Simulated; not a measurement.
The cell whose phonons are given is a generated cell of Si2W: the first start was made by placing the elements on the sites of a structure type, and the end was not matched to a known phase here, so it may be hypothetical. Known forms of Si2W include space group No. 139.

Phonons of a relaxed structure of Si₂W by density-functional perturbation theory (low response-accuracy setting, no LO–TO term) at Γ and zone-boundary points with q components 0 or ½ of the primitive reciprocal vectors. All values below come from PBE (plane waves to 420 eV, PAW, scalar-relativistic). Γ-centred k-mesh 18×18×4, Fermi–Dirac smearing 0.05 eV. The values are rounded to 5 cm⁻¹; in metals and narrow-gap cells they move by 10 % and more with mesh and smearing.

```yaml
crystal:
  lattice:
    - [2.91054, 0.00000, 0.00000]
    - [-1.45527, 2.52060, 0.00000]
    - [0.00000, 0.00000, 12.01348]
  atoms:
    - { symbol: W, position: [0.33333, 0.66667, 0.25000] }
    - { symbol: W, position: [0.66667, 0.33333, 0.75000] }
    - { symbol: Si, position: [0.33333, 0.66667, 0.58157] }
    - { symbol: Si, position: [0.66667, 0.33333, 0.08157] }
    - { symbol: Si, position: [0.66667, 0.33333, 0.41843] }
    - { symbol: Si, position: [0.33333, 0.66667, 0.91843] }
```

Space group P6₃/mmc (No. 194).

Task: Are there soft modes? Where, and how strong?

Result: It is dynamically unstable: imaginary modes at Γ (75i cm⁻¹), M (½, 0, 0) (105i cm⁻¹), A (0, 0, ½) (55i cm⁻¹), L (½, 0, ½) (100i cm⁻¹).

Task: Give the phonon wavenumbers.

Result: 
| q | wavenumbers (cm⁻¹; i marks imaginary) |
|---|---|
| Γ | 75i (×2), 0 (×3), 95, 105 (×2), 110 (×2), 145 (×2), 165 (×2), 245, 275, 340, 350 |
| M (½, 0, 0) | 105i, 20, 45 (×2), 55, 95, 110, 120, 135, 145, 150, 165, 190, 210, 265, 275, 280, 285 |
| A (0, 0, ½) | 55i (×4), 65 (×2), 105 (×4), 160 (×4), 255 (×2), 370 (×2) |
| L (½, 0, ½) | 100i (×2), 40 (×2), 95 (×2), 115 (×2), 135 (×2), 155 (×2), 205 (×2), 270 (×2), 285 (×2) |

Task: The atoms are displaced along the most unstable mode at M (½, 0, 0) (largest move 0.15 Å) and cell and atoms are relaxed. What results?

Result: The pattern moves W by 0.56, Si by 1.00 (largest amplitude of each element, relative to the largest of all) and lowers the symmetry to Pnma (No. 62) in a cell of 12 atoms. On relaxation it does not go back: it reaches Pnma (No. 62), 0.30 eV/atom below the parent; volume +1.8 %.

Si$_{2}$W is modelled in the orthorhombic space group Pnma (No. 62), Pearson symbol oP12. Conventional cell: a = 10.9123 Å, b = 3.3790 Å, c = 4.8645 Å, α = β = γ = 90.00°. W on 4c is surrounded by 7 Si at 2.521–2.649 Å and 1 Si at 3.406 Å and 4 W at 3.219 Å. Si1 on 4c has 1 Si at 2.344 Å and 2 Si at 2.567 Å and 4 W at 2.521–2.596 Å. Si2 on 4c is coordinated by 1 Si at 2.344 Å and 4 Si at 2.508–2.567 Å and 2 W at 2.521 Å and 1 W at 2.649 Å and 1 W at 3.406 Å. (Neighbours: up to the widest gap in distance over summed covalent radii, below 1.35, at either atom; cation-cation and far metal-metal contacts left out.)

No spin polarisation in the result. A magnetic state may lie lower.
